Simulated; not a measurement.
## ScPdN$_{2}$: computed property card

ScPdN2:
```cif
data_N2PdSc
_chemical_formula_sum 'Sc1 Pd1 N2'
_space_group_name_H-M_alt 'P 1'
_space_group_IT_number 1
_cell_length_a 6.23956
_cell_length_b 6.23956
_cell_length_c 6.23956
_cell_angle_alpha 30.521
_cell_angle_beta 30.521
_cell_angle_gamma 30.521
loop_
_space_group_symop_operation_xyz
  'x, y, z'
loop_
_atom_site_label
_atom_site_type_symbol
_atom_site_fract_x
_atom_site_fract_y
_atom_site_fract_z
_atom_site_occupancy
Sc1 Sc 0.50000 0.50000 0.50000 1
Pd1 Pd 0.00000 0.00000 0.00000 1
N1 N 0.89352 0.89352 0.89352 1
N2 N 0.10648 0.10648 0.10648 1
```

Space group R-3m (No. 166); conventional cell a = 3.2846 Å, b = 3.2846 Å, c = 17.8332 Å, α = 90.00°, β = 90.00°, γ = 120.00°.

Method: PBE (plane waves, PAW). The cell and atoms are relaxed at this level. Other levels are named where they apply.

**Cell and energy**

```yaml
volume_per_atom: 13.89 Å³
density: 5.36 g/cm³
Formation energy from the elements (no fitted shifts): -0.12 eV/atom
```

**Electronic structure**

```yaml
electronic_character: metallic (no gap)
Density of states at the Fermi level: 1.1 states/eV per atom (mean over ±0.08 eV)
```

**Mechanics**

```yaml
Bulk modulus (Birch–Murnaghan fit): 1140 kbar
Pressure derivative B′: 3.9
```

The start of the workflow was typed in or built on a structure type; neither database checked (COD, Materials Project) lists it. Its standing as an ambient phase is unchecked. The cell was relaxed with PBE under the symmetry of its start; its stability against distortions is not shown here. No spin polarisation was allowed. With an odd number of electrons in the cell and no spin polarisation, the count alone makes it a metal. The references are the lowest solids computed at this level, not always the standard phases (solids in place of the gases). Scalar-relativistic: spin–orbit coupling is off unless named, which matters more the heavier the elements.

Potentials: the earlier of the program's two PAW sets.
